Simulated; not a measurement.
NiTe₂:
```
NiTe2
1.0
    5.84337     0.00000     0.00000
    0.00000     6.19438     0.00000
    0.00000     0.00000    29.00000
Ni Te
2 4
Direct
  0.00000   0.00000   0.50000
  0.50000   0.50000   0.50000
  0.12684   0.35825   0.47246
  0.87316   0.64175   0.52754
  0.37316   0.85825   0.47246
  0.62684   0.14175   0.52754
```
Free-standing layer in the xy plane with vacuum along z and no interaction between images.

Relaxed with r²SCAN+D4. Special points in fractions of this cell's reciprocal vectors: Γ (0.000, 0.000, 0.000); X (0.500, 0.000, 0.000); S (0.500, 0.500, 0.000); Y (0.000, 0.500, 0.000).

List the band energies nearest the valence-band maximum at these points for r²SCAN+D4 with spin–orbit coupling in a plane-wave PAW code.

In eV from the valence-band maximum; about four levels below and three above (degenerate sets whole), none deeper than 8.9 eV; points with the same levels are listed once.

```tsv
k	below	above
Γ	-0.30 -0.30 -0.12 -0.12	1.31 1.31 1.74 1.74
X	-0.15 -0.15 -0.15 -0.15	1.38 1.38 1.38 1.38
S	-0.48 -0.48 -0.44 -0.44	1.21 1.21 1.39 1.39
Y	-0.28 -0.28 -0.28 -0.28	1.35 1.35 1.35 1.35
```

Space group P2_1/c (puckered pentagonal (PdSe2)-type). The layer was typed in or built on a layer type; whether it exists free-standing was not checked. The r²SCAN+D4 relaxation kept the symmetry of its start; its stability against distortions is not shown here. No spin polarisation was allowed.

Potentials: the later of the program's two PAW sets.
